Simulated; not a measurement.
GaAs (zinc blende), relaxed with PBE (plane waves, PAW): a = 5.7451 Å, b = 5.7451 Å, c = 5.7451 Å, α = 90.00°, β = 90.00°, γ = 90.00°.

```
Quantity                         Result
-------------------------------  ------
gap (eV)                           0.16
ΔH_f (eV/atom)                    -0.35
B₀ by P(V) fit (GPa)               60.2
electron conductivity mass (mₑ)   0.010
```

Task: The same phase is relaxed and computed with LDA in the same code. What are the cell and these values now?

Result: a = b = c = 5.6027 Å, α = β = γ = 90.00°.

gap (eV): 0.49
ΔH_f (eV/atom): -0.32
B₀ by P(V) fit (GPa): 74.0
electron conductivity mass (mₑ): 0.028

All cells were relaxed under the symmetry of their starts (and spin orders); stability against distortions was not tested throughout. Scalar-relativistic: spin–orbit coupling is off unless named, which matters more the heavier the elements.

Potentials: the earlier of the program's two PAW sets. The files were generated under PBE; for other functionals the program regenerates the frozen cores, and for LDA and PBEsol the local potential too.

The program is a plane-wave DFT code.

Formation energies count from the lowest solids of the elements computed at the same level, not from gases.
